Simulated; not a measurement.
NaNbO3:
```
CELL_PARAMETERS angstrom
      3.97618     0.00000     0.00000
      0.00000     3.97618     0.00000
      0.00000     0.00000     3.97618
ATOMIC_POSITIONS crystal
  Na 0.00000 0.00000 0.00000
  Nb 0.50000 0.50000 0.50000
  O  0.00000 0.50000 0.50000
  O  0.50000 0.50000 0.00000
  O  0.50000 0.00000 0.50000
```

Relaxed with PBE. Special points in fractions of this cell's reciprocal vectors: Γ (0.000, 0.000, 0.000); X (0.000, 0.500, 0.000); M (0.500, 0.500, 0.000); R (0.500, 0.500, 0.500).

Task: List the band energies nearest the valence-band maximum at these points for PBE with spin–orbit coupling (plane waves, PAW).

Result: In eV from the valence-band maximum; about four levels below and three above (degenerate sets whole), none deeper than 8.9 eV; points with the same levels are listed once.

| k | below | above |
|---|---|---|
| Γ | -0.73 -0.73 -0.73 -0.73 | 1.61 1.61 1.61 1.61 |
| X | -0.88 -0.88 -0.81 -0.81 | 1.72 1.72 4.22 4.22 |
| M | -1.48 -1.48 -0.02 -0.02 | 4.25 4.25 4.33 4.33 |
| R | 0.00 0.00 0.00 0.00 | 5.39 5.39 5.39 5.39 |

Space group Pm-3m (cubic perovskite). This is a known high-temperature phase of the composition, computed here at zero pressure and temperature. Symmetry was held in the PBE relaxation. At this level the phase is dynamically unstable (imaginary phonons). The run is not spin-polarised.

Potentials: the later of the program's two PAW sets.
